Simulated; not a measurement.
**Relaxation of AgS**

Method: DFT PBEsol, scalar-relativistic, plane waves, PAW. Run with 420 eV cutoff, 14×14×14 k-mesh, Gaussian smearing of 0.10 eV, no spin polarisation.

What was changed in AgO: O → S on all its sites, cell and atoms relaxed.

A cell with an odd number of electrons and no spin polarisation is a metal by construction and may be lower with spin.

Command:

```bash
dft run input.yaml --threads 1 --pin off --max-ram 2560MiB --backend cpu --events-out ev --progress --plain --runs-dir out
```

Input:

```yaml
crystal:
  lattice:
    - [0.0, 2.7663143779, 2.7663143779]
    - [2.7663143779, 0.0, 2.7663143779]
    - [2.7663143779, 2.7663143779, 0.0]
  atoms:
    - { symbol: Ag, position: [0.0, 0.0, 0.0] }
    - { symbol: S, position: [0.75, 0.75, 0.75] }
basis:
  ecutwfc: 420
kpoints:
  mp_grid: { grid: [14, 14, 14] }
hamiltonian:
  xc: pbesol
scf:
  occupations: { method: gaussian, width: 0.1 }
output:
  forces: true
  stress: true
  eigenvalues: true
  write_density: true
  write_potential: true
  elf: true
  volumetric_format: npy
relax:
  adjacent_minimum: "off"
  f_tol: 0.01
  max_steps: 60
  cell: { stress_tol: 0.1 }
```

F is the free energy. Steps run on the plane waves of an earlier cell, but the last one, and at times one on the way, on a freshly chosen basis, so a repeated geometry can differ a little in energy.

Steps:

| step | F − F(1) (eV) | largest force component (eV/Å) | V (Å³/atom) | P (GPa) |
| --- | --- | --- | --- | --- |
| 1 | 0.0000 | 0.000 | 21.169 | 2.14 |
| 2 | -0.0070 | 0.000 | 21.604 | 0.52 |
| 3 | -0.0074 | 0.000 | 21.746 | 0.03 |
| 4 | -0.0076 | 0.000 | 21.746 | 0.02 |

Relaxed structure:

```cif
data_structure
_symmetry_space_group_name_H-M 'P 1'
_symmetry_Int_Tables_number 1
_cell_length_a 3.9474
_cell_length_b 3.9474
_cell_length_c 3.9474
_cell_angle_alpha 60.000
_cell_angle_beta 60.000
_cell_angle_gamma 60.000
_cell_volume 43.49
loop_
_atom_site_label
_atom_site_type_symbol
_atom_site_fract_x
_atom_site_fract_y
_atom_site_fract_z
_atom_site_occupancy
Ag1 Ag 0.00000 0.00000 0.00000 1
S1 S 0.75000 0.75000 0.75000 1
```

The structure is cubic, space group F-43m (No. 216). Conventional cell: a = 5.582 Å, b = 5.582 Å, c = 5.582 Å, α = 90.00°, β = 90.00°, γ = 90.00°. Ag (site symmetry -43m) has 4 S at 2.42 Å as nearest neighbours. Around S (site symmetry -43m) lie 4 Ag at 2.42 Å.

The run converged. It took 26 s on 1 thread of Arm Neoverse V2, on a shared host, peak memory 0.38 GiB.